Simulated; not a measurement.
ZrSiO₄:
```cif
data_O16Si4Zr4
_chemical_formula_sum 'Zr4 Si4 O16'
_space_group_name_H-M_alt 'I41/amd :1'
_space_group_IT_number 141
_space_group_name_Hall 'I 4bw 2bw -1bw'
_cell_length_a 6.61594
_cell_length_b 6.61594
_cell_length_c 5.97707
_cell_angle_alpha 90.000
_cell_angle_beta 90.000
_cell_angle_gamma 90.000
loop_
_atom_site_label
_atom_site_type_symbol
_atom_site_symmetry_multiplicity
_atom_site_Wyckoff_symbol
_atom_site_fract_x
_atom_site_fract_y
_atom_site_fract_z
_atom_site_occupancy
Zr1 Zr 4 a 0.00000 0.00000 0.00000 1
Si1 Si 4 b 0.00000 0.00000 0.50000 1
O1 O 16 h 0.31563 0.00000 0.06898 1
```
(The calculation used a cell of 12 atoms; values per cell refer to that cell.)

This is the PBEsol-relaxed structure.

**Question.** All from the unnamed program at the PBEsol level (PAW), unless another level is named. Give the static dielectric constant ε0 (ions relaxed, cell fixed).

**Answer.** 13.0 (xx = yy), 12.2 (zz).

**Question.** Next, the Born charges (a third of the trace)?

**Answer.** Zr +5.16, Si +3.62, O -2.20 e.

**Question.** Give the electronic dielectric constant ε∞ (DFPT).

**Answer.** 4.12 (xx = yy), 4.35 (zz).

Space group I4_1/amd. The cell was relaxed with PBEsol under the symmetry of its start. No spin polarisation was allowed. Spin–orbit coupling is left out wherever it is not named.

Potentials: the later of the program's two PAW sets.
